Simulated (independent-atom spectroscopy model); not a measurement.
Calculated: angle-resolved photoelectron peak ratio of a uniform film on a substrate, with effective attenuation lengths from TPP-2M inelastic mean free paths (nominal band gaps) corrected for elastic scattering by the single-scattering albedo, Dirac-Hartree-Slater cross sections, magic-angle geometry in the dipole approximation. Angles are from the surface normal. Film GaN (5.46 g/cm³) on GaAs (5.32 g/cm³), photon energy 1486.7 eV, peaks N 1s (film) and As 3p3/2 (substrate).

Attenuation lengths: 1.77 nm for the film peak in the film, 2.13 nm for the substrate peak in the film and 2.33 nm in the substrate.

Task: The model is R = R∞·[1 − exp(−d/(L_f cos θ))]/exp(−d/(L_s cos θ)), with L_f and L_s the lengths of the film and substrate peaks in the film, and R∞ = 0.9006 the ratio of the two bulk signals. How thick is the film?

| emission angle (°) | film/substrate ratio |
| --- | --- |
| 0 | 36.4 |
| 10 | 38.6 |
| 20 | 46.4 |
| 30 | 65.1 |
| 40 | 114 |
| 45 | 171 |
| 50 | 290 |

Result: d = 7.9 nm. At normal emission 1 − exp(−d/L_f) = 0.988 and exp(−d/L_s) = 0.0244, which gives R ≈ 36.4.
